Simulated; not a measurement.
According to DFT-PBEsol with PAW potentials, InMo$_{2}$N in the hexagonal phase (P6_3/mmc; In on 2d, Mo on 4f, N on 2a) relaxes to a = 3.177 Å, c = 13.264 Å. In has 12 nearest neighbours from 2.95 Å (anticuboctahedral); N has 6 nearest neighbours from 2.09 Å (octahedral). Its formation energy from the elements is -0.13 eV/atom, with no fitted shifts.

Electronic character: metallic (no gap). The magnetic state found is non-magnetic (starting moments vanished).

The relaxed-ion elastic constants in GPa are C11 = 162, C12 = 202, C13 = 141, C33 = 292, C44 = 76.7.

The start of the workflow was typed in or built on a structure type; neither database checked (COD, Materials Project) lists it. Whether it is the stable phase at ambient conditions was not checked. Symmetry was held in the PBEsol relaxation. At this level the phase is mechanically unstable. The workflow began spin-polarised and lost its moments. As this level gives no gap, shear constants depend on the k-mesh and smearing (Fermi–Dirac, 0.1 eV here). The references are the lowest solids computed at this level, not always the standard phases (solids in place of the gases). Spin–orbit coupling is left out wherever it is not named.

Potentials: the later of the program's two PAW sets.
